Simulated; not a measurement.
Relaxed TiAl (CsCl type):

```yaml
crystal:
  lattice:
    - [6.24901, 0.00000, 0.00000]
    - [3.12450, 3.12450, 0.00000]
    - [0.00000, 0.00000, 3.12450]
  atoms:
    - { symbol: Ti, position: [0.00000, 0.00000, 0.00000] }
    - { symbol: Ti, position: [0.50000, 0.00000, 0.00000] }
    - { symbol: Al, position: [0.00000, 0.50000, 0.50000] }
    - { symbol: Al, position: [0.50000, 0.50000, 0.50000] }
```

A phonon eigenvector at M = (0.5, 0.5, 0.0) is frozen into this cell: atom i moves by Q times the vector below, so Q is the largest atomic displacement, in Å. The cell is held. (q is in reciprocal vectors of the primitive cell; the cell shown is doubled to hold the pattern.)

```json
[
 {"atom": "Al3", "x": "0.000", "y": "0.000", "z": "-1.000"},
 {"atom": "Al4", "x": "0.000", "y": "0.000", "z": "1.000"}
]
```

Atoms not listed stay in place.

Calculation: LDA (plane waves to 420 eV, PAW, scalar-relativistic). k mesh 15×15×15 (Γ-centred), Fermi-Dirac smearing 0.05 eV. With partly filled bands, energies and forces of such displacements shift with the k mesh and the smearing. This structure of TiAl comes from the Materials Project and wasn't matched to a measured cell, so whether it has been observed is unchecked; the measured ambient cells at hand have space group No. 123. TiAl is run without spin polarisation. TiAl was relaxed with its symmetry unable to fall.

At one point of the scan the forces (eV/Å) are:

```json
[
 {"atom": "Ti1", "Fx": "0.000", "Fy": "0.000", "Fz": "0.000"},
 {"atom": "Ti2", "Fx": "0.000", "Fy": "0.000", "Fz": "0.000"},
 {"atom": "Al3", "Fx": "0.000", "Fy": "0.000", "Fz": "-0.549"},
 {"atom": "Al4", "Fx": "0.000", "Fy": "0.000", "Fz": "0.549"}
]
```

Task: Which point is it?
A) Q = -0.067 Å
B) Q = -0.050 Å
C) Q = -0.100 Å
D) Q = -0.033 Å

Result: A, Q = -0.067 Å

(For displaced atoms, the force is minus the slope of the energy, and its curvature is a force constant, which sets phonon frequencies.)
